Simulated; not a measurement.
A: MoSi2 (MoSi2 type, space group I4/mmm), a = b = 3.1902 Å, c = 7.8206 Å, α = β = γ = 90.00°
B: CsNb(PO$_{4}$)$_{2}$ (space group C2/m), a = 8.8065 Å, b = 5.2587 Å, c = 8.8060 Å, α = 90.00°, β = 92.97°, γ = 90.00°
C: hypothetical SiGe (wurtzite), a = b = 3.901 Å, c = 6.444 Å, α = β = 90.00°, γ = 120.00°

Scan: energy against volume (even scaling of the relaxed cell, atoms relaxed at each volume, symmetry kept). One method and one kind of scan serve all of them; meshes and ranges differ. All were relaxed with their symmetry unable to fall. CsNb(PO4)2 is run without spin polarisation. MoSi2 is run without spin polarisation. SiGe was placed on the wurtzite prototype; in this space group it isn't among the measured cells at hand, so it is a hypothetical phase, unless it forms under other conditions.

**Question.** Put the candidates in order of bulk modulus at fixed cell shape (fitted), lowest first, for PBEsol (plane waves to 420 eV, PAW, scalar-relativistic).

**Answer.** B (38.1 GPa), C (80.9 GPa), A (220 GPa)

(A scan under strain: stresses follow from slopes of the energy per volume, elastic moduli from its curvatures.)
